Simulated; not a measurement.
CaZn₂As₂ in space group P-3m1 (No. 164; As on 2d, Ca on 1a, Zn on 2d), PBE in a plane-wave PAW code, all energies at zero smearing, with the estimated change up to a 700 eV cutoff added, with one set of potentials and settings (totals compare only within such a set). Cell of 5 atoms (2 As, 1 Ca, 2 Zn): -18170.504 eV.

```csv
element,reference phase,E (eV/atom)
As,"R-3m, 2 atoms in the cell",-4856.1377
Ca,"Fm-3m, 1 atoms in the cell",-1816.8597
Zn,"C2/m, 3 atoms in the cell",-3319.0295
```

Formation energy per atom, worked out: (-18170.504 − 2×(-4856.1377) − 1×(-1816.8597) − 2×(-3319.0295))/5 = -0.662 eV/atom (-64 kJ per mol of atoms), at 0 K, without zero-point energy or fitted corrections.

The workflow started from an entry of the Crystallography Open Database (COD). Whether it is the stable phase at ambient conditions was not checked. The cell was relaxed with PBE under the symmetry of its start; its stability against distortions is not shown here. The references are the lowest solids computed at this level, not always the standard phases.

Potentials: the later of the program's two PAW sets.
